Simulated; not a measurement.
**Property card for two-dimensional C₄H**

C$_{4}$H:
```
C4H
1.0
    2.50463     0.00000     0.00000
   -1.25231     2.16907     0.00000
    0.00000     0.00000    44.00000
C H
8 2
Direct
  0.00000   0.00000   0.42359
  0.33333   0.66667   0.43476
  0.33333   0.66667   0.47043
  0.00000   0.00000   0.48227
  0.00000   0.00000   0.51773
  0.33333   0.66667   0.52957
  0.33333   0.66667   0.56524
  0.00000   0.00000   0.57641
  0.00000   0.00000   0.39857
  0.00000   0.00000   0.60143
```
The layer is periodic in x and y and isolated along z.

Method: r²SCAN+D4 in a plane-wave PAW code. Lattice and atoms are relaxed at this level; other levels are named.

Structure:

```
Item                                         Value
-------------------------------------  -----------
In-plane lattice                       a = 2.505 Å
Distance between the outermost nuclei       8.93 Å
```

Electronic structure:

```
Item                                                                   Result
-------------------------------------------  --------------------------------
Band gap                                                     2.88 eV (direct)
Valence-band maximum                                                     at Γ
Conduction-band minimum                                                  at Γ
Ionisation potential (Kohn–Sham)                                      3.37 eV
Electron affinity (Kohn–Sham)                                         0.49 eV
Electron effective mass, in the valley at Γ                            1.1 mₑ
Hole effective mass, in the valley at Γ      band 1: 0.61 mₑ; band 2: 0.26 mₑ
HSE06 gap on the r²SCAN+D4 cell                                       3.19 eV
HSE06 ionisation potential                                            3.84 eV
```

Space group P-6m2 (lonsdaleite (0001) sheet of 4 bilayers). The layer was typed in or built on a layer type; whether it exists free-standing was not checked. The r²SCAN+D4 relaxation kept the symmetry of its start; whether a distortion lowers the energy is not shown.

Potentials: the later of the program's two PAW sets.
